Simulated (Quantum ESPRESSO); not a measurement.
Field gradients of H$_{4}$BrN from PBE PAW (JTH datasets; density from pw.x of a modified build of Quantum ESPRESSO, gradients reconstructed from it by a script), 30 Ha, k-mesh 4×4×6 through Γ:

```
CELL_PARAMETERS angstrom
      5.71487     0.00000     0.00000
      0.00000     5.71487     0.00000
      0.00000     0.00000     4.10673
ATOMIC_POSITIONS crystal
  H  0.00000 0.85220 0.85475
  H  0.64780 0.50000 0.85475
  H  0.00000 0.14780 0.85475
  H  0.35220 0.50000 0.85475
  H  0.50000 0.64780 0.14525
  H  0.14780 0.00000 0.14525
  H  0.50000 0.35220 0.14525
  H  0.85220 0.00000 0.14525
  Br 0.00000 0.50000 0.55141
  Br 0.50000 0.00000 0.44859
  N  0.00000 0.00000 0.00000
  N  0.50000 0.50000 0.00000
```
The cell was made here from a computed Materials Project entry: Br9 and its equivalents moved by 0.04 Å along (0.00, 0.00, 1.00), space group kept. The parent is H4BrN in P4/nmm; whether this form has been observed was not checked. Stability against distortions was not tested.

Vzz is the sum of three terms, each taken along its main axis: the smooth valence density, the ions (nucleus and frozen core) with the augmentation charges of all other spheres, and the all-electron minus smooth density in the atom's own sphere. The split hangs on the datasets.  Cores are frozen. Against all-electron runs on small test molecules, this scheme's |Vzz| missed by −3 to +1 % on H, −5 % on Br.

```csv
site,smooth valence density,ions and other spheres,own sphere,Vzz (a.u.)
"H (atoms 1, 2, 3, 4, 5, 6, …)",-1.170,1.463,(withheld),(withheld)
"Br (atoms 9, 10)",0.001,-0.006,(withheld),(withheld)
```

**Question.** What belongs in the gaps?

**Answer.** 
- H (atoms 1, 2, 3, 4, 5, 6, …), own sphere: -0.004
- H (atoms 1, 2, 3, 4, 5, 6, …), Vzz (a.u.): 0.289
- Br (atoms 9, 10), own sphere: -0.199
- Br (atoms 9, 10), Vzz (a.u.): -0.204
